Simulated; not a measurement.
Candidates compared on computed values. A metal film that reacts with Si consumes substrate; on a shallow junction the depth consumed per thickness of contact matters as much as the driving force.

The yardstick is CoSi2. 10 nm of metal is deposited and fully reacted. All products have no gap at this level.

Methods, by column: volume per atom: r²SCAN, relaxed cell; metal volume, Si volume: r²SCAN, the element in its room-temperature structure; ΔH_f: r²SCAN, 0 K, against the elements in the same set-up, no fitted corrections.

Runs started from generated or typed cells of the structure named: CoSi2. Whether these are the forms stable at ambient conditions was not checked: HfSi (Pnma, oP8). No claim is made that these are known or stable phases: Rh5Si3 (Pbam, oP16); Fe2Si (P4/mmm, tP6). Over 15 meV/atom above the lowest phase of their formula at hand: Fe2Si (P4/mmm, tP6) (42 meV/atom, r²SCAN). Magnetic states: Fe2Si (P4/mmm, tP6) ferrimagnetic, the lowest of the collinear orders tried. Functionals of the SCAN family are commonly reported to give itinerant 3d magnets too large moments and volumes. Run without spin polarisation: CoSi2. Spin–orbit coupling is left out unless named. No other phase of the formula is at hand at the same level beside HfSi (Pnma, oP8), Rh5Si3 (Pbam, oP16). ΔH_f counts from the lowest computed solid of each element: Co (P6_3/mmc, double hcp, which came out below hcp here; ferromagnetic), Fe (Im-3m, ferromagnetic), Hf (P6_3/mmc), Mo (Im-3m), Rh (Fm-3m), Si (Fd-3m).

Model: Si consumed = metal thickness × y × V(Si)/V(metal); product = metal thickness × (1 + y) × V/V(metal); ratio = consumed/product; volume change = product/(metal + consumed) − 1.

| crystal | Si atoms per metal atom | V (Å³/atom) | V of the metal (Å³/atom) | V of Si (Å³/atom) | ΔH_f (eV/atom) | Si consumed (nm) | product thickness (nm) | consumed per nm of product | volume change (%) |
|---|---|---|---|---|---|---|---|---|---|
| HfSi (Pnma, oP8) | 1.000 | 16.92 | 22.35 | 20.17 | −0.857 | 9.02 | 15.14 | 0.60 | −20 |
| Mo3Si (Pm-3n) | 0.333 | 14.55 | 15.63 | 20.17 | −0.334 | 4.30 | 12.41 | 0.19 | −13 |
| Rh5Si3 (Pbam, oP16) | 0.600 | 13.21 | 13.72 | 20.17 | −0.775 | 8.82 | 15.41 | 0.57 | −18 |
| CoSi2 (Fm-3m), reference | 2.000 | 12.51 | 10.61 | 20.17 | −0.406 | 38.02 | 35.37 | 1.07 | −26 |
| Fe2Si (P4/mmm, tP6) | 0.500 | 10.71 | 11.78 | 20.17 | −0.152 | 8.56 | 13.64 | 0.63 | −27 |

Q: One entry in the column «consumed per nm of product» was worked out wrongly. Which, and what should it be?

A: The row of Mo3Si shows 0.19. From its own inputs, Si consumed per nm of product: 4.30/12.41 = 0.35. The other rows agree with the rules.

With the correction: By Si consumed per nm of product (lowest first): Mo3Si (0.35 ± 0.011), Rh5Si3 (Pbam, oP16) (0.57 ± 0.018) ≈ HfSi (Pnma, oP8) (0.60 ± 0.019), Fe2Si (P4/mmm, tP6) (0.63 ± 0.020), CoSi2 (1.07 ± 0.034). The ± follows from allowances picked for this note (volume per atom 1 %, 3 % for the model), carried to first order and added in quadrature; ≈ joins neighbours closer than their two ± added in quadrature. 4 of the 4 others clearly beat the reference on this figure.

Which phase forms first is kinetic; barrier heights, resistivities and agglomeration are not treated. Phases over 50 meV/atom above the lowest one at hand were not drawn (by r²SCAN where it compared them, else by the largest value; a layered or molecular lowest phase counts only with a dispersion term); other phases could lie lower still. Values belong to the structures named, which need not be the stable ones; other polymorphs differ. The rows are a sample and no shortlist: familiar crystals first, some related and some not, whatever their agreement with measurement; tables with many equal figures were not kept. Limits of the draw: ΔH_f under −0.03 eV/atom; for ΔH_f, runs without a dispersion term, no Mn, and elements whose lowest cell is their usual one (Co, in the reference CoSi2, is an exception). As a rule kept out of such tables: 4f compounds, open-shell compounds run without a Hubbard term, cells found unstable in the tests at hand, cells close to a higher symmetry, and runs set to a pressure or over 12 % in volume from the crystal's fullest run.
